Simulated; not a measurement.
CdI2 in space group P-3m1 (No. 164; Pearson symbol hP12) under volume change, plane-wave PAW LDA, shape and atoms relaxed at each volume.

```
V (Å³/atom)  E − E(relaxed) (meV/atom)  P (GPa)  gap on the k-mesh (eV)
-----------  -------------------------  -------  ----------------------
30.313                            22.7     2.81                    1.85
31.312                             9.0     1.61                    1.92
32.311                             2.0     0.69                    1.98
33.311                             0.0     0.00                    2.04
34.310                             1.6    -0.48                    2.09
35.309                             5.4    -0.75                    2.13
36.309                            10.6    -0.89                    2.18
```

**Question.** What does a third-order Birch–Murnaghan fit give for V₀, B₀ and B′?

**Answer.** V₀ = 33.33 Å³/atom, B₀ = 18.1 GPa, B′ = 11.3.

**Question.** How does the gap respond to pressure near equilibrium?

**Answer.** dE_g/d ln V ≈ 1.8 eV, so dE_g/dP = −(dE_g/d ln V)/B₀ ≈ -99 meV/GPa (for the gap sampled on this mesh).

The workflow started from a Materials Project entry (that database holds measured and hypothetical structures alike); the Crystallography Open Database files this formula in space group No. 164, but the cells were not matched. Its standing as an ambient phase is unchecked. The cell was relaxed with LDA under the symmetry of its start; its stability against distortions is not shown here. A crystal of weakly bound layers computed without a dispersion correction: the cell and the soft elastic constants depend strongly on that. Scalar-relativistic: spin–orbit coupling is off unless named, which matters more the heavier the elements.

Potentials: the later of the program's two PAW sets.
